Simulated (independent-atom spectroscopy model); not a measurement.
# X-ray reflectivity of HfO₂ / AlAs / MgO

Model calculation of the specular X-ray reflectivity by Parratt recursion with Névot-Croce roughness and Henke factors; no beam divergence or background; θ is the grazing angle of incidence, not 2θ. Photon energy 8047.8 eV; layers from the top.

| layer | density (g/cm³) | thickness (nm) | roughness of its top (nm) |
| --- | --- | --- | --- |
| HfO₂ | 8.57 | 10.1 | 0.49 |
| AlAs | 3.69 | 43.1 | 0.24 |
| MgO | 3.58 | substrate | 0.68 |

(θ (°), log₁₀ R): (0.070, -0.01), (0.090, -0.01), (0.110, -0.02), (0.130, -0.02), (0.150, -0.03), (0.170, -0.03), (0.190, -0.03), (0.210, -0.04), (0.230, -0.05), (0.250, -0.06), (0.270, -0.09), (0.290, -0.12), (0.310, -0.15), (0.330, -0.20), (0.350, -0.26), (0.370, -0.31), (0.390, -0.41), (0.410, -0.52), (0.430, -0.63), (0.450, -0.79), (0.470, -0.99), (0.490, -1.20), (0.510, -1.43), (0.530, -1.76), (0.550, -2.12), (0.570, -2.32), (0.590, -2.44), (0.610, -2.34), (0.630, -2.13), (0.650, -2.04), (0.670, -2.02), (0.690, -1.97), (0.710, -1.94), (0.730, -1.97), (0.750, -2.03), (0.770, -2.09), (0.790, -2.14), (0.810, -2.24), (0.830, -2.40), (0.850, -2.55), (0.870, -2.69), (0.890, -2.90), (0.910, -3.21), (0.930, -3.50), (0.950, -3.60), (0.970, -3.63), (0.990, -3.51), (1.010, -3.27), (1.030, -3.12), (1.050, -3.05)

The reflectivity stays below one half from 0.37° on. Away from its ends the grid shows 2 minima deeper than 0.02 in log₁₀ R, and log₁₀ R is -3.1 at 1.05°.
